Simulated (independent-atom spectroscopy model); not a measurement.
Calculated thin-foil intensities (RBEB ionisation, xraylib yields and rates) for an ideal detector. Only a fixed set of main lines is modelled (Kα, Kβ; from Sc Lℓ, Lη, Lα, Lβ1-4,6,15, Lγ1-3; from Gd Mα and Mβ, which are rough), and Siegbahn partners within 80 eV are merged at their weighted mean. Lines under 0.5 % are left out. Conditions: 100 keV beam, spectrum up to 20 keV.

Task: Which composition gives this spectrum?

```csv
energy (keV),relative intensity
0.615,5.0
0.628,1.3
0.704,46.7
0.718,13.3
0.792,2.6
1.487,100.0
1.554,1.3
1.645,26.5
1.699,7.8
6.400,56.4
6.960,0.58
7.058,7.6
7.893,12.8
8.905,1.0
9.023,5.4
9.163,1.3
9.346,2.2
10.516,0.98
10.866,0.58
```

In this model the signal per atom, relative to the largest, is 0.533 for the peak at 6.400, 0.472 for the peak at 1.487, 1.00 for the peak at 1.645.

A. Hf₆Al₂Fe
B. HfAlFe
C. HfAl₈Fe₄
D. HfAl₆Fe₆

Result: C. Assignments: 0.615 Fe Lℓ, 0.628 Fe Lη, 0.704 Fe Lα1,2, 0.718 Fe Lβ1, 0.792 Fe Lβ3,4, 1.487 Al Kα1,2, 1.554 Al Kβ1,3, 1.645 Hf Mα1,2, 1.699 Hf Mβ, 6.400 Fe Kα1,2, 6.960 Hf Lℓ, 7.058 Fe Kβ1,3, 7.893 Hf Lα1,2, 8.905 Hf Lβ4, 9.023 Hf Lβ1, 9.163 Hf Lβ3, 9.346 Hf Lβ2,15, 10.516 Hf Lγ1, 10.866 Hf Lγ2,3. Intensity over signal per atom gives Fe 56.4/0.533 ≈ 110, Al 100.0/0.472 ≈ 210, Hf 26.5/1.00 ≈ 26, in the ratio 4 : 8 : 1.
